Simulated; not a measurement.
The relaxed structure here is a generated cell of Ge: the first start was made by placing the elements on the sites of a structure type, and the end was not matched to a known phase here, so it may be hypothetical. Known forms of Ge include space group No. 227.

The end point of a relaxation of Ge. Level of theory: r2SCAN (plane waves to 500 eV, PAW, scalar-relativistic).

```
CELL_PARAMETERS angstrom
     -3.48236     3.48236     3.48236
      3.48236    -3.48236     3.48236
      3.48236     3.48236    -3.48236
ATOMIC_POSITIONS crystal
  Ge 0.29875 0.29875 0.29875
  Ge 0.50000 0.00000 0.20125
  Ge 0.00000 0.20125 0.50000
  Ge 0.20125 0.50000 0.00000
  Ge 0.70125 0.70125 0.70125
  Ge 0.50000 0.00000 0.79875
  Ge 0.00000 0.79875 0.50000
  Ge 0.79875 0.50000 0.00000
```

### Question
Determine the symmetry and give the standard cell with its independent sites.

### Answer
Space group Ia-3 (No. 206); a = 6.9647 Å, b = 6.9647 Å, c = 6.9647 Å, α = 90.00°, β = 90.00°, γ = 90.00°

| atom | site | symmetry | x | y | z |
|---|---|---|---|---|---|
| Ge | 16c | .3. | 0.1494 | 0.1494 | 0.1494 |

This is the AFLOW prototype A_cI16_206_c (as in Si).

### Question
Give the shortest distances between elements (the closest pairs, up to four, under 3.6 Å).

### Answer
Ge–Ge 2.43 Å.

```yaml
volume_per_atom: 21.11 Å³
band_gap: zero (metallic)
Density of states at the Fermi level: about 0.080 states/eV/atom (0.05 eV Fermi–Dirac broadening, 10×10×10 k-mesh)
```

No spin polarisation in the result.

The run could not lose the symmetry of its start; a randomly shaken copy of 8 atoms returns to this structure.
